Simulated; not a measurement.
BaS:
```yaml
crystal:
  lattice:
    - [4.46182, 0.00000, 0.00000]
    - [0.00000, 4.46182, 0.00000]
    - [0.00000, 0.00000, 33.00000]
  atoms:
    - { symbol: Ba, position: [0.00000, 0.50000, 0.45267] }
    - { symbol: S, position: [0.50000, 0.00000, 0.45344] }
    - { symbol: S, position: [0.00000, 0.50000, 0.54656] }
    - { symbol: Ba, position: [0.50000, 0.00000, 0.54733] }
```
Free-standing layer in the xy plane with vacuum along z and no interaction between images.

Relaxed with PBE. Special points in fractions of this cell's reciprocal vectors: M (0.500, 0.500, 0.000); Γ (0.000, 0.000, 0.000); X (0.000, 0.500, 0.000).

Question: List the band energies nearest the valence-band maximum at these points for plane-wave PAW PBE with spin–orbit coupling.

Answer: In eV from the valence-band maximum; about four levels below and three above (degenerate sets whole), none deeper than 8.9 eV; … stands for higher levels left out; points with the same levels are listed once.

```tsv
k	below	above
M	-0.20 -0.20 -0.20 -0.20	2.82 2.82 2.82 2.82
Γ	-0.06 -0.06 0.00 0.00	2.29 2.29 2.72 2.72
X	-0.76 -0.76 -0.76 -0.76	…
```

Space group P4/nmm (square). The layer was typed in or built on a layer type; whether it exists free-standing was not checked. The PBE relaxation kept the symmetry of its start; whether a distortion lowers the energy is not shown.

Potentials: the later of the program's two PAW sets.
